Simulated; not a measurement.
GeO2:
```xyz
6
Lattice="4.4283 0.0000 0.0000 0.0000 4.4283 0.0000 0.0000 0.0000 2.8844" Properties=species:S:1:pos:R:3 pbc="T T T"
Ge     2.2142     2.2142     1.4422
Ge     0.0000     0.0000     0.0000
O      3.0719     3.0719     0.0000
O      1.3564     1.3564     0.0000
O      3.5706     0.8578     1.4422
O      0.8578     3.5706     1.4422
```

Relaxed with PBEsol. Special points in fractions of this cell's reciprocal vectors: Γ (0.000, 0.000, 0.000); X (0.000, 0.500, 0.000); M (0.500, 0.500, 0.000); Z (0.000, 0.000, 0.500); R (0.000, 0.500, 0.500); A (0.500, 0.500, 0.500).

Problem. List the band energies nearest the valence-band maximum at these points for plane-wave PAW PBEsol.

Solution. In eV from the valence-band maximum; about four levels below and three above (degenerate sets whole), none deeper than 8.9 eV; points with the same levels are listed once.

| k | below | above |
|---|---|---|
| Γ | -2.02 -2.02 -0.83 -0.83 0.00 | 1.56 5.64 6.79 6.79 |
| X | -1.83 -1.83 -0.84 -0.84 | 4.66 4.66 7.50 7.50 |
| M | -2.13 -2.13 -1.49 -1.49 | 4.72 4.72 8.23 8.23 |
| Z | -2.30 -2.30 -1.90 -1.90 | 5.94 5.94 10.98 10.98 |
| R | -1.41 -1.41 -1.38 -1.38 | 6.16 6.16 8.22 8.22 |
| A | -1.36 -1.36 -1.16 -1.16 | 4.44 4.44 9.60 9.60 |

Space group P4_2/mnm (rutile). Symmetry was held in the PBEsol relaxation; phonons on a q-mesh show no instability. Scalar-relativistic: spin–orbit coupling is off unless named, which matters more the heavier the elements.

Potentials: the earlier of the program's two PAW sets. The files were generated under PBE; for other functionals the program regenerates the frozen cores, and for LDA and PBEsol the local potential too.
